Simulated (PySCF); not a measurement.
## What different calculations give for the cation CF3+ (charge +1, singlet, SMILES F[C+](F)F)

```tsv
quantity	value	level	conditions
highest occupied level	-28.00 eV	HF/def2-TZVPD, PySCF	[1]
highest occupied level	-19.45 eV	PBE/def2-TZVPD, PySCF	[2]
highest occupied level	-21.82 eV	PBE0/def2-TZVPD, PySCF	[2]
mean static polarisability	12.0 bohr³	HF/def2-TZVPD, PySCF	[1]
mean static polarisability	14.2 bohr³	PBE/def2-TZVPD, PySCF	[2]
mean static polarisability	13.5 bohr³	PBE0/def2-TZVPD, PySCF	[2]
orbital gap	22.45 eV	HF/def2-TZVPD, PySCF	[1]
orbital gap	7.74 eV	PBE/def2-TZVPD, PySCF	[2]
orbital gap	11.29 eV	PBE0/def2-TZVPD, PySCF	[2]
```

[1] gas phase, geometry B3LYP-D3(BJ)/def2-TZVP. [2] gas phase, geometry TPSSh-D3(BJ)/def2-TZVP.

Each value carries the errors of the level beside it; levels differ from row to row.
